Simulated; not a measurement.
## La4MgMo2O12, one structure, two calculations

Cell: a computed structure from the Materials Project (it need not be an observed phase), taken as it stands.

```
CELL_PARAMETERS angstrom
5.64826 0.00000 0.00000
-0.08965 5.93145 0.00000
-0.31278 -0.15991 8.01247
ATOMIC_POSITIONS crystal
La 0.49125 0.07052 0.26509
La 0.04002 0.56467 0.25778
La 0.50875 0.92948 0.73491
La 0.95998 0.43533 0.74222
Mg 0.00000 0.00000 0.00000
Mo 0.50000 0.50000 0.00000
Mo 0.00000 0.00000 0.50000
O 0.10013 0.03723 0.75019
O 0.16114 0.27838 0.45133
O 0.21515 0.29771 0.06181
O 0.29695 0.83090 0.45119
O 0.30511 0.78388 0.06702
O 0.37681 0.53189 0.77716
O 0.89987 0.96276 0.24981
O 0.83886 0.72162 0.54866
O 0.78485 0.70229 0.93819
O 0.62319 0.46811 0.22284
O 0.69489 0.21612 0.93298
O 0.70305 0.16910 0.54881
```

Sites (sets of like atoms) are named by element and the number of their first atom in this list.

First run. Computed with an electronic-structure code: DFT, PBE, plane waves and PAW, scalar-relativistic, collinear spin, 420 eV cutoff, Γ-centred 4×4×3 k-points, Fermi–Dirac smearing 0.02 eV. Start moments as typed (μB): 1 on each Mo, none on the rest.

| site | atom | V_zz (10²¹ V/m²) | η | m (μB) |
| --- | --- | --- | --- | --- |
| La1 | 1 | -9.24 | 0.81 | -0.01 |
| La2 | 2 | -8.48 | 0.89 | 0.00 |
| Mg | 5 | -0.71 | 0.81 | 0.00 |
| Mo6 | 6 | -5.17 | 0.31 | 0.45 |
| Mo7 | 7 | -7.55 | 0.84 | -0.43 |
| O8 | 8 | 3.57 | 0.16 | -0.03 |
| O9 | 9 | 1.94 | 0.87 | 0.01 |
| O10 | 10 | -3.56 | 0.75 | 0.04 |
| O11 | 11 | 1.19 | 0.62 | -0.05 |
| O12 | 12 | 3.82 | 0.44 | 0.04 |
| O13 | 13 | -2.51 | 0.31 | -0.02 |

Second run. The same atoms and settings, except that the start moments (μB) are 0 0 0 0 0 -1 1 0 0 0 0 0 0 0 0 0 0 0 0 by atom.

Q: Given the first result, estimate the second.

A: 

| site | atom | V_zz | η | change of V_zz | m (μB) |
| --- | --- | --- | --- | --- | --- |
| La1 | 1 | -9.24 | 0.81 | 0.00 | 0.01 |
| La2 | 2 | -8.48 | 0.89 | 0.00 | 0.00 |
| Mg | 5 | -0.71 | 0.81 | 0.00 | 0.00 |
| Mo6 | 6 | -5.17 | 0.31 | 0.00 | -0.45 |
| Mo7 | 7 | -7.55 | 0.84 | 0.00 | 0.43 |
| O8 | 8 | 3.57 | 0.16 | 0.00 | 0.03 |
| O9 | 9 | 1.94 | 0.87 | 0.00 | -0.01 |
| O10 | 10 | -3.56 | 0.75 | 0.00 | -0.04 |
| O11 | 11 | 1.19 | 0.62 | 0.00 | 0.05 |
| O12 | 12 | 3.82 | 0.44 | 0.00 | -0.04 |
| O13 | 13 | -2.51 | 0.31 | 0.00 | 0.02 |

No V_zz moves by more than 0.01.

The largest force is 0.7 eV/Å, so the atoms aren't at the calculated equilibrium and relaxing them would move these values. Without spin–orbit coupling (the program notes it for La and Mo) the gradients can shift by some per cent, and by up to a factor of two, as the program warns. With a gap of 0.3 eV on this mesh, small gradients can still move by 0.1 × 10²¹ V/m² or more as the k-mesh gets denser. The magnetic order is the one that the run reached from its start moments, not necessarily the measured one.
For the first run: The program didn't check the stability of this electronic state in full, so a lower one may lie near.

Cost: of two timed runs behind this (inputs of 19 atoms), the shorter took 2.7 min of wall time and the longer 3.7 min, on 2 threads of Arm Neoverse V1. Launch command: `dft run input.yaml --threads 2 --pin off --max-ram 5120MiB --backend cpu --events-out ev --progress --plain --runs-dir out`. The hosts were shared with other jobs. The program was a development build.
